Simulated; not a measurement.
ScBi:
Space group Fm-3m (No. 225); a = b = c = 6.0106 Å, α = β = γ = 90.00°

```json
[
 {"atom": "Sc", "site": "4b", "symmetry": "m-3m", "x": "0.5000", "y": "0.5000", "z": "0.5000"},
 {"atom": "Bi", "site": "4a", "symmetry": "m-3m", "x": "0.0000", "y": "0.0000", "z": "0.0000"}
]
```
(The calculation used a cell of 2 atoms; values per cell refer to that cell.)

Relaxed with r²SCAN.

**Question.** Which orbitals make up the states near the Fermi level at the r²SCAN level (PAW)?

**Answer.** Within 0.5 eV of the Fermi level: Sc 3d 71 %, Bi 6p 24 %. Projections are on Löwdin-orthogonalised atomic valence shells; empty p or d shells of many metals are not among them.

**Question.** Tabulate the density of states.

**Answer.** States/eV per cell of 2 atoms, in 0.25 eV bins, energy from the Fermi level.

```
E (eV)  total  Sc 3d  Bi 6p  Sc 4s
------  -----  -----  -----  -----
-7.85    0.00   0.00   0.00   0.00
-7.60    0.00   0.00   0.00   0.00
-7.35    0.00   0.00   0.00   0.00
-7.10    0.00   0.00   0.00   0.00
-6.85    0.00   0.00   0.00   0.00
-6.60    0.00   0.00   0.00   0.00
-6.35    0.00   0.00   0.00   0.00
-6.10    0.00   0.00   0.00   0.00
-5.85    0.00   0.00   0.00   0.00
-5.60    0.00   0.00   0.00   0.00
-5.35    0.00   0.00   0.00   0.00
-5.10    0.00   0.00   0.00   0.00
-4.85    0.14   0.02   0.09   0.03
-4.60    0.44   0.06   0.29   0.08
-4.35    0.70   0.09   0.47   0.11
-4.10    1.16   0.16   0.78   0.17
-3.85    2.69   0.30   2.05   0.24
-3.60    1.17   0.16   0.86   0.09
-3.35    0.54   0.09   0.36   0.04
-3.10    0.83   0.14   0.61   0.04
-2.85    1.11   0.21   0.82   0.03
-2.60    1.23   0.28   0.88   0.03
-2.35    1.47   0.39   0.99   0.04
-2.10    1.89   0.59   1.21   0.04
-1.85    4.13   1.64   2.39   0.03
-1.60    2.48   0.90   1.52   0.01
-1.35    1.68   0.55   1.08   0.01
-1.10    0.95   0.36   0.57   0.00
-0.85    0.57   0.24   0.32   0.00
-0.60    0.36   0.16   0.19   0.00
-0.35    0.24   0.11   0.12   0.00
-0.10    0.27   0.18   0.08   0.00
0.15     0.36   0.28   0.07   0.00
0.40     0.57   0.47   0.07   0.01
0.65     0.97   0.84   0.08   0.01
0.90     1.71   1.54   0.09   0.02
1.15     2.50   2.30   0.09   0.04
1.40     4.04   3.72   0.14   0.07
1.65     5.95   5.52   0.18   0.10
1.90     6.91   5.84   0.36   0.50
2.15     3.40   2.90   0.33   0.09
2.40     3.38   2.45   0.58   0.15
2.65     2.21   1.48   0.46   0.07
2.90     1.85   1.15   0.46   0.05
3.15     1.51   0.85   0.44   0.04
3.40     1.37   0.65   0.40   0.08
3.65     1.21   0.48   0.35   0.10
3.90     0.94   0.34   0.29   0.11
4.15     0.84   0.27   0.26   0.13
4.40     0.77   0.21   0.22   0.15
4.65     0.63   0.13   0.16   0.17
```

The workflow started from a Materials Project entry (that database holds measured and hypothetical structures alike); the Crystallography Open Database copy checked does not list it. With Sc and Bi taken as one species the cell has the higher symmetry Pm-3m, so it may be an ordered model of a mixed-site phase. Whether it is the stable phase at ambient conditions was not checked. The r²SCAN relaxation kept the symmetry of its start; its stability against distortions is not shown here. No spin polarisation was allowed. Spin–orbit coupling is left out wherever it is not named.

Potentials: the later of the program's two PAW sets.
